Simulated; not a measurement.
The relaxed structure here is a generated cell of Au: the first start was made by placing the elements on the sites of a structure type, and the end was not matched to a known phase here, so it may be hypothetical. Known forms of Au include space group No. 225.

The end point of a relaxation of Au. Space group I4₁/amd (No. 141), AFLOW prototype A_tI4_141_a (A5, as in Sn). Method: PBEsol (plane waves to 420 eV, PAW, scalar-relativistic).

```xyz
2
Lattice="-2.6241 2.6241 1.3517 2.6241 -2.6241 1.3517 2.6241 2.6241 -1.3517" Properties=species:S:1:pos:R:3 pbc="T T T"
Au     0.0000     2.6241     0.6758
Au     0.0000     0.0000     0.0000
```

For Au, the volume per atom comes out as 18.62 Å³. The band gap comes out as no gap (metallic) and the density of states at the Fermi level is about 0.29 states/eV/atom (0.05 eV Fermi–Dirac broadening, 19×19×19 k-mesh). The shortest distances comes out as Au–Au 2.70 Å and the k-mesh is 19×19×19.

No spin polarisation in the result.

The run could not lose the symmetry of its start, so the end can be a saddle point.

All atoms sit on sites fixed by symmetry, so only the cell could relax.
